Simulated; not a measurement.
The end point of a relaxation of Ru. Space group P6₃/mmc (No. 194), AFLOW prototype A_hP4_194_f (as in C). Computed with PBEsol (plane waves to 420 eV, PAW, scalar-relativistic).

```cif
data_Ru4
_chemical_formula_sum 'Ru4'
_space_group_name_H-M_alt 'P63/mmc'
_space_group_IT_number 194
_space_group_name_Hall '-P 6c 2c'
_cell_length_a 3.65989
_cell_length_b 3.65989
_cell_length_c 6.71392
_cell_angle_alpha 90.000
_cell_angle_beta 90.000
_cell_angle_gamma 120.000
loop_
_atom_site_label
_atom_site_type_symbol
_atom_site_symmetry_multiplicity
_atom_site_Wyckoff_symbol
_atom_site_fract_x
_atom_site_fract_y
_atom_site_fract_z
_atom_site_occupancy
Ru1 Ru 4 f 0.33333 0.66667 0.07001 1
```

```json
{
  "volume_per_atom": "19.47 Å³",
  "band_gap": "no gap (metallic)",
  "Density of states at the Fermi level": "about 0.73 states/eV/atom (0.05 eV Fermi–Dirac broadening, 15×15×7 k-mesh)",
  "shortest_distances": "Ru–Ru 2.31 Å",
  "k-mesh": "15×15×7"
}
```

Band energies at high-symmetry points (eV from the Fermi level; labels of this space group; no spin-orbit coupling), from −5 eV up to 1.5 eV:

| point | energies |
|---|---|
| Γ | -4.35 -4.35 -4.29 -4.29 -4.26 -3.50 -3.44 -3.44 -3.38 -3.38 -2.86 -1.76 -1.12 -0.12 -0.12 0.29 0.29 |
| M | -4.73 -4.01 -3.99 -3.93 -3.52 -3.30 -3.07 -2.69 -2.53 -2.22 -1.54 -1.25 -1.12 -0.36 -0.31 -0.27 0.96 1.07 |
| K | -4.91 -4.73 -4.73 -4.28 -3.40 -2.84 -2.84 -2.71 -2.56 -2.56 -1.66 -1.66 -1.55 -1.53 -1.53 -0.51 1.02 |
| A | -4.90 -4.90 -4.06 -4.06 -4.06 -4.06 -3.76 -3.76 -3.76 -3.76 -3.51 -3.51 -1.60 -1.60 0.33 0.33 0.33 0.33 |
| L | -4.53 -4.53 -4.10 -4.10 -3.70 -3.70 -3.41 -3.41 -2.59 -2.59 -2.38 -2.38 -1.05 -1.05 -0.60 -0.60 0.99 0.99 |
| H | -4.66 -4.66 -4.11 -4.11 -3.67 -3.67 -2.88 -2.88 -2.44 -2.44 -2.34 -2.34 -1.40 -1.40 -0.70 -0.70 1.38 1.38 1.41 1.41 |

No spin polarisation in the result.

The run could not lose the symmetry of its start: the end is stationary, and may be a saddle point rather than a minimum.

The relaxed structure here is a generated cell of Ru: the first start was made by placing the elements on the sites of a structure type, and the end was not matched to a known phase here, so it may be hypothetical. A known form of Ru has the same space group but another cell.
